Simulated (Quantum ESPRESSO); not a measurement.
```xyz
12
Lattice="10.9947 0.0000 0.0000 0.0000 3.7668 0.0000 0.0000 0.0000 5.5833" Properties=species:S:1:pos:R:3 pbc="T T T"
C      7.2978     0.8938     0.5711
C      3.6968     2.8730     3.3627
C      9.1942     2.7772     3.3627
C      1.8005     0.9896     0.5711
O      6.2166     1.2344     0.2715
O      4.7781     2.5324     3.0631
O     10.2754     3.1178     3.0631
O      0.7193     0.6490     0.2715
O      8.3840     0.5527     0.8771
O      2.6107     3.2141     3.6688
O      8.1080     2.4362     3.6688
O      2.8867     1.3307     0.8771
```
The cell comes from the Materials Project (a computed structure). It is CO2 in Pna2₁; whether this form has been observed was not checked. Stability against distortions was not tested. Forces on the atoms reach 0.54 eV/Å at this level.

A lattice sum over point charges, one formal value an element (C +4, O -2), with no Sternheimer factor, costs far less than a self-consistent run. Taken along the main axis of each site's self-consistent tensor, it gives:

| site | V along that axis, point charges (a.u.) |
|---|---|
| C (atoms 1, 2, 3, 4) | -0.722 |
| O1 (atoms 5, 6, 7, 8) | 0.701 |
| O2 (atoms 9, 10, 11, 12) | 0.662 |

How do the values of a PBE PAW density (pw.x of a modified build of Quantum ESPRESSO, JTH datasets) with the all-electron reconstruction of Petrilli and co-workers compare?


```csv
site,"Vzz, PAW (a.u.)",PAW over point charges
C,-0.509,0.7
O1,0.696,1.0
O2,0.767,1.2
```
  Cores are frozen. Against all-electron runs on small test molecules, this scheme's |Vzz| missed by +9 % on C, −2 to +6 % on O.
